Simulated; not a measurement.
Interlayer sliding in a free bilayer taken from bulk As (A7 type, space group R-3m): the upper half of the atoms below is shifted in the plane.

```
CELL_PARAMETERS angstrom
      3.78404     0.00000     0.00000
      1.89202     3.27708     0.00000
      0.00000     0.00000    19.65532
ATOMIC_POSITIONS crystal
  As 0.66667 0.66667 0.37931
  As 0.00000 0.00000 0.44578
  As 0.33333 0.33333 0.55422
  As 0.66667 0.66667 0.62069
```

In-plane vectors a = (3.784, 0.000) Å, b = (1.892, 3.277) Å, area 12.40 Å². The shift is s times the vector a (length 3.784 Å), so s = 1 restores the start. Atoms relax along the normal only. γ = [E(shift) − E(0)] / area.

Method: PBE-D3(BJ) (plane waves to 420 eV, PAW, scalar-relativistic). k mesh 10×10×1 (Γ-centred), Fermi-Dirac smearing 0.05 eV. Energies are extrapolated to zero smearing. As was relaxed with its symmetry unable to fall. The PAW data are the program's earlier set. γ is measured from zero shift.

The scan covers s from 0.000 to 0.917 in 12 points.

Does γ have a local minimum between the ends of the line, and at which s?

No computed point is one.

At which s is γ highest?

s = 0.500.

By how much does the gap between the layers widen from the lowest to the highest stacking on this line?

1.0 Å.

What is the highest γ among twelve even steps of s?

370 mJ/m².

Which atoms are eclipsed at s = 0.500?

No atom directly above another.

(The slope of γ gives the shear force per area between the displaced halves; near zero shift its curvature is an elastic stiffness.)
